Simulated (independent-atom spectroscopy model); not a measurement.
**X-ray reflectivity of LiF / InP**

Model calculation of the specular X-ray reflectivity by Parratt recursion with Névot-Croce roughness and Henke factors; no beam divergence or background; θ is the grazing angle of incidence, not 2θ. Photon energy 8047.8 eV; layers from the top.

| layer | density (g/cm³) | thickness (nm) | roughness of its top (nm) |
| --- | --- | --- | --- |
| LiF | 2.53 | 31.1 | 0.72 |
| InP | 4.81 | substrate | 0.71 |

(θ (°), log₁₀ R): (0.080, 0.00), (0.110, 0.00), (0.140, 0.00), (0.170, 0.00), (0.200, -0.01), (0.230, -0.04), (0.260, -0.20), (0.290, -0.28), (0.320, -1.43), (0.350, -1.11), (0.380, -1.36), (0.410, -2.41), (0.440, -2.41), (0.470, -1.91), (0.500, -2.07), (0.530, -2.87), (0.560, -3.38), (0.590, -2.54), (0.620, -2.52), (0.650, -2.99), (0.680, -5.59), (0.710, -3.21), (0.740, -2.94), (0.770, -3.14), (0.800, -4.01), (0.830, -4.17), (0.860, -3.43), (0.890, -3.39), (0.920, -3.79), (0.950, -5.64), (0.980, -4.11), (1.010, -3.75), (1.040, -3.87), (1.070, -4.53), (1.100, -5.34), (1.130, -4.26), (1.160, -4.11), (1.190, -4.39), (1.220, -5.48), (1.250, -5.09), (1.280, -4.51), (1.310, -4.51), (1.340, -4.96), (1.370, -7.00), (1.400, -5.14), (1.430, -4.82), (1.460, -4.96), (1.490, -5.64), (1.520, -6.37), (1.550, -5.33)

The reflectivity stays below one half from 0.32° on. Away from its ends the grid shows 10 minima deeper than 0.02 in log₁₀ R, and log₁₀ R is -5.3 at 1.55°.
